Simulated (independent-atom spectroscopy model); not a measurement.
## X-ray reflectivity of Nb / CeO₂ / Al₂O₃

Simulated: specular X-ray reflectivity by Parratt recursion with Névot-Croce roughness and Henke factors; no beam divergence or background; θ is the grazing angle of incidence, not 2θ. Photon energy 6930.3 eV; layers from the top.

| layer | density (g/cm³) | thickness (nm) | roughness of its top (nm) |
| --- | --- | --- | --- |
| Nb | 7.61 | 3.99 | 0.44 |
| CeO₂ | 6.39 | 6.29 | 0.46 |
| Al₂O₃ | 3.95 | substrate | 0.53 |

(θ (°), log₁₀ R): (0.100, -0.02), (0.150, -0.03), (0.200, -0.05), (0.250, -0.07), (0.300, -0.10), (0.350, -0.25), (0.400, -0.41), (0.450, -0.60), (0.500, -0.83), (0.550, -1.09), (0.600, -1.37), (0.650, -1.62), (0.700, -1.78), (0.750, -1.88), (0.800, -1.95), (0.850, -2.05), (0.900, -2.18), (0.950, -2.36), (1.000, -2.58), (1.050, -2.86), (1.100, -3.14), (1.150, -3.33), (1.200, -3.37), (1.250, -3.34), (1.300, -3.33), (1.350, -3.37), (1.400, -3.47), (1.450, -3.60), (1.500, -3.75), (1.550, -3.85), (1.600, -3.86), (1.650, -3.81), (1.700, -3.76), (1.750, -3.74), (1.800, -3.76), (1.850, -3.82), (1.900, -3.91), (1.950, -4.04), (2.000, -4.20), (2.050, -4.34), (2.100, -4.46), (2.150, -4.53), (2.200, -4.56), (2.250, -4.60), (2.300, -4.66), (2.350, -4.76), (2.400, -4.91), (2.450, -5.09), (2.500, -5.30), (2.550, -5.45), (2.600, -5.48), (2.650, -5.42), (2.700, -5.35), (2.750, -5.31), (2.800, -5.32), (2.850, -5.36), (2.900, -5.44), (2.950, -5.53), (3.000, -5.61), (3.050, -5.67)

The reflectivity stays below one half from 0.4° on. Away from its ends the grid shows 3 minima deeper than 0.02 in log₁₀ R, and log₁₀ R is -5.7 at 3.05°.
